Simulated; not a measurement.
NiN2:
```
CELL_PARAMETERS angstrom
      4.42382     0.00000     0.00000
      0.00000     4.42382     0.00000
      0.00000     0.00000     2.53174
ATOMIC_POSITIONS crystal
  Ni 0.50000 0.50000 0.00000
  Ni 0.00000 0.00000 0.00000
  N  0.90459 0.40459 0.50000
  N  0.09541 0.59541 0.50000
  N  0.59541 0.90459 0.50000
  N  0.40459 0.09541 0.50000
```

Relaxed with PBEsol. Special points in fractions of this cell's reciprocal vectors: Γ (0.000, 0.000, 0.000); X (0.000, 0.500, 0.000); M (0.500, 0.500, 0.000); Z (0.000, 0.000, 0.500); R (0.000, 0.500, 0.500); A (0.500, 0.500, 0.500).

Task: List the band energies nearest the Fermi level at these points for plane-wave PAW PBEsol.

Result: In eV from the Fermi level; about four levels below and three above (degenerate sets whole), none deeper than 8.9 eV; … stands for higher levels left out; points with the same levels are listed once.

```json
[
 {"k": "Γ", "below": "-1.02 -0.86 -0.86 -0.86", "above": "0.19 4.18 4.50 4.50"},
 {"k": "X", "below": "-1.02 -1.02 -0.49 -0.49", "above": "1.02 1.02 4.05 4.05"},
 {"k": "M", "below": "-0.21 -0.21 -0.16 -0.16", "above": "0.37 0.37 3.54 3.54"},
 {"k": "Z", "below": "-0.23 -0.21 -0.14 -0.14", "above": "3.32 7.63 …"},
 {"k": "R", "below": "-0.41 -0.41 -0.32 -0.32", "above": "0.77 0.77 2.64 2.64"},
 {"k": "A", "below": "-1.53 -1.53 -0.62 -0.62", "above": "0.14 0.14 1.14 1.14"}
]
```

Space group P4/mbm. The cell is hypothetical: Ni and N were put on the sites of a known structure type, and neither database checked (COD, Materials Project) lists it. Symmetry was held in the PBEsol relaxation. At this level the phase is dynamically unstable (imaginary phonons). The workflow began spin-polarised and lost its moments. The volume moved by 24 % from the start of the relaxation. Its formation energy is positive at this level. With imaginary phonons as well, the cell is not even metastable as it stands.

Potentials: the earlier of the program's two PAW sets. The files were generated under PBE; for other functionals the program regenerates the frozen cores, and for LDA and PBEsol the local potential too.
